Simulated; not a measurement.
A sheet of C₂H (diamond (111) sheet of 2 bilayers, P-3m1 in the vacuum cell, 6 atoms) under equal strain ε along x and y, atoms relaxed, DFT-PBE with PAW potentials. Strained cells keep size and symmetry, so buckling is not allowed; words on stability below refer to the unstrained layer.

```tsv
ε (%)	tension xx (N/m)	gap on the k-mesh (eV)
-4	-25.25	2.41
-2	?	?
0	0.00	3.04
2	9.48	3.27
4	17.22	3.47
```

Task: Fit the shown tensions and predict the withheld one.

Result: A parabola gives σ = -0.06 + 530.4ε + (-2479)ε² N/m, whose slope estimates C11 + C12. At ε = -0.02 that is -11.66 N/m. The run itself gave -11.48 N/m.

Task: Do the same for the gap, with a straight line.

Result: E_g = 2.98 + (13.39)ε eV gives 2.71 eV. The run gave 2.75 eV.

The layer was typed in or built on a layer type; whether it exists free-standing was not checked. The PBE relaxation kept the symmetry of its start; whether a distortion lowers the energy is not shown.

Potentials: the later of the program's two PAW sets.
